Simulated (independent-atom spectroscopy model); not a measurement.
# NaMnF₄: ion backscattering

Material: NaMnF₄, density 3.334 g/cm³ (from a cell in the Crystallography Open Database). Simulated ion backscattering from a thin film (Rutherford cross sections with L'Ecuyer screening, mean atomic weights, no energy loss or resonances); ideal resolution, and atoms about as light as the ion give no peak.

Conditions: 2 MeV ⁴He ions, scattering angle 160°.

```tsv
energy (keV)	assignment	relative intensity	kinematic factor	cross section (b/sr)
872	F	48.2	0.4360	0.102
1011	Na	18.5	0.5053	0.157
1507	Mn	100.0	0.7534	0.849
```

Q: How do the shares of the listed intensity compare with the atomic fractions?

A: Mn: 60.0 % of the intensity, 16.7 % of the atoms; F: 28.9 % of the intensity, 66.7 % of the atoms; Na: 11.1 % of the intensity, 16.7 % of the atoms. The Rutherford cross section grows roughly as Z².
